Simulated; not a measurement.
GaAs:
```
GaAs
1.0
    4.00730     0.00000     0.00000
   -2.00365     3.47042     0.00000
    0.00000     0.00000     6.59859
Ga As
2 2
Direct
  0.33333   0.66667   0.99994
  0.66667   0.33333   0.49994
  0.33333   0.66667   0.37406
  0.66667   0.33333   0.87406
```

Relaxed with HSE06. Special points in fractions of this cell's reciprocal vectors: Γ (0.000, 0.000, 0.000); M (0.500, 0.000, 0.000); K (0.333, 0.333, 0.000); A (0.000, 0.000, 0.500); L (0.500, 0.000, 0.500); H (0.333, 0.333, 0.500).

Problem. List the band energies nearest the valence-band maximum at these points for HSE06 (plane waves, PAW).

Solution. In eV from the valence-band maximum; about four levels below and three above (degenerate sets whole), none deeper than 8.9 eV; points with the same levels are listed once.

| k | below | above |
|---|---|---|
| Γ | -1.35 -1.35 -0.18 0.00 0.00 | 1.29 1.40 4.25 4.25 |
| M | -4.42 -2.93 -2.55 -1.31 | 1.95 3.08 4.48 |
| K | -4.87 -3.28 -3.28 -3.03 | 2.84 5.70 5.70 |
| A | -0.76 -0.76 -0.76 -0.76 | 2.18 2.18 5.10 5.10 5.10 5.10 |
| L | -2.34 -2.34 -2.25 -2.25 | 1.95 1.95 3.62 3.62 |
| H | -4.13 -4.13 -1.87 -1.87 | 2.79 2.79 5.49 5.49 |

Space group P6_3mc (wurtzite). The workflow started from a Materials Project entry (that database holds measured and hypothetical structures alike); the Crystallography Open Database copy checked does not list it. It is not the phase usual at ambient conditions (space group No. 216). The HSE06 relaxation kept the symmetry of its start; its stability against distortions is not shown here. The hybrid was solved on a coarse mesh, the path and, where they were found, the r²SCAN edge points; its band edges are the extreme levels among these. Spin–orbit coupling is left out wherever it is not named.

Potentials: the earlier of the program's two PAW sets. The files were generated under PBE; for other functionals the program regenerates the frozen cores, and for LDA and PBEsol the local potential too.
